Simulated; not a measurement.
Zr (hcp (Mg type), space group No. 194) at seven volumes, PBEsol (plane waves, PAW), shape and atoms relaxed at each. One row is withheld.

```json
[
 {"V (Å³/atom)": "20.444", "P (GPa)": "10.53"},
 {"V (Å³/atom)": "21.118", "P (GPa)": "6.60"},
 {"V (Å³/atom)": "21.792", "P (GPa)": "3.13"},
 {"V (Å³/atom)": "22.466", "P (GPa)": "0.00"},
 {"V (Å³/atom)": "23.140", "P (GPa)": "-2.78"},
 {"V (Å³/atom)": "23.814", "P (GPa)": "-5.23"},
 {"V (Å³/atom)": "24.488", "P (GPa)": "?"}
]
```

Question: Fit the shown pressures and predict the withheld one.

Answer: P = (3/2)B₀(x^(7/2) − x^(5/2))[1 + (3/4)(B′ − 4)(x − 1)] with x = (V₀/V)^(2/3). Least squares on the six rows gives V₀ = 22.467 Å³/atom, B₀ = 97.8 GPa, B′ = 2.86. At V = 24.488, x = 0.9442 and P = -7.43 GPa. The run itself gave -7.38 GPa.

Space group P6_3/mmc (hcp (Mg type)). The PBEsol relaxation kept the symmetry of its start. No spin polarisation was allowed.

Potentials: the earlier of the program's two PAW sets. The files were generated under PBE; for other functionals the program regenerates the frozen cores, and for LDA and PBEsol the local potential too.
